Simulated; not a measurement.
CoPdO$_{2}$:
```
CoPdO2
1.0
    1.41288     0.81573     5.91799
   -1.41288     0.81573     5.91799
    0.00000    -1.63145     5.91799
Pd Co O
1 1 2
Cartesian
  0.00000   0.00000   0.00000
  0.00000   0.00000   8.87698
  0.00000   0.00000   1.99981
  0.00000   0.00000  15.75415
```

Relaxed with r²SCAN. Special points in fractions of this cell's reciprocal vectors: Γ (0.000, 0.000, 0.000); T (0.500, 0.500, 0.500); H2 (0.821, 0.179, 0.500); H0 (0.500, -0.179, 0.179); L (0.500, 0.000, 0.000); S0 (0.340, -0.340, 0.000); S2 (0.660, 0.000, 0.340); F (0.500, 0.000, 0.500).

List the band energies nearest the Fermi level at these points for DFT-r²SCAN with PAW potentials.

In eV from the Fermi level; about four levels below and three above (degenerate sets whole), none deeper than 8.9 eV; … stands for higher levels left out; points with the same levels are listed once.

```json
[
 {"k": "Γ", "below": "-2.20 -2.20 -1.71 -1.71 -1.50", "above": "2.36 2.36 …"},
 {"k": "T", "below": "-2.10 -2.10 -1.02 -1.02 -1.02", "above": "2.10 2.10 …"},
 {"k": "H2", "below": "-2.26 -1.89 -1.51 -1.22", "above": "0.47 1.68 2.00"},
 {"k": "L", "below": "-1.61 -1.61 -1.32 -0.54", "above": "0.83 1.67 2.00"},
 {"k": "S0", "below": "-2.26 -1.89 -1.52 -1.19", "above": "0.46 1.69 1.97"},
 {"k": "F", "below": "-2.04 -1.61 -1.33 -0.54", "above": "0.32 2.29 2.29"}
]
```

Space group R-3m. Symmetry was held in the r²SCAN relaxation. The workflow began spin-polarised and lost its moments. No Hubbard U is applied. The compound is a well-known metal: with an odd number of electrons per cell and no moments, a band must stay partly filled. Spin–orbit coupling is left out wherever it is not named.

Potentials: the later of the program's two PAW sets.
